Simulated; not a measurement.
Data sheet: Cu₂WSe₄ (DFT)

Cu₂WSe₄:
```
Cu2WSe4
1.0
   -2.76358     2.76358     5.44012
    2.76358    -2.76358     5.44012
    2.76358     2.76358    -5.44012
Cu W Se
2 1 4
Direct
  0.00000   0.50000   0.50000
  0.50000   0.00000   0.50000
  0.00000   0.00000   0.00000
  0.88645   0.37221   0.00000
  0.62779   0.62779   0.51424
  0.37221   0.88645   0.00000
  0.11355   0.11355   0.48576
```

Space group I-42m (No. 121); conventional cell a = b = 5.527 Å, c = 10.880 Å, α = β = γ = 90.00°.

Method: DFT-r²SCAN+D4 with PAW potentials. The cell and atoms are relaxed at this level. Other levels are named where they apply.

**Cell and energy**

- Volume per atom = 23.74 Å³
- Density = 6.26 g/cm³
- Formation energy from the elements (no fitted shifts) = -0.37 eV/atom

**Electronic structure**

* **Band gap**: 1.42 eV (indirect)
* **Valence-band maximum**: at X
* **Conduction-band minimum**: at M
* **Smallest direct gap on the standard path**: 1.63 eV
* **Electron effective mass**: 0.90, 0.90, 4.9 mₑ (principal values)
* **Hole effective mass**: 0.64, 0.77, 1.0 mₑ (principal values)
* **HSE06 gap on the r²SCAN+D4 cell**: 1.99 eV
* **Gap with spin–orbit coupling**: 1.37 eV

**Charges**

Bader charges: Cu +0.38, W +1.35, Se -0.53 e

The workflow started from a Materials Project entry (that database holds measured and hypothetical structures alike); the Crystallography Open Database copy checked does not list it. Whether it is the stable phase at ambient conditions was not checked. The r²SCAN+D4 relaxation kept the symmetry of its start; whether a distortion lowers the energy is not shown. The run is not spin-polarised. The references are the lowest solids computed at this level, not always the standard phases. Spin–orbit coupling is left out wherever it is not named.

Potentials: the later of the program's two PAW sets.
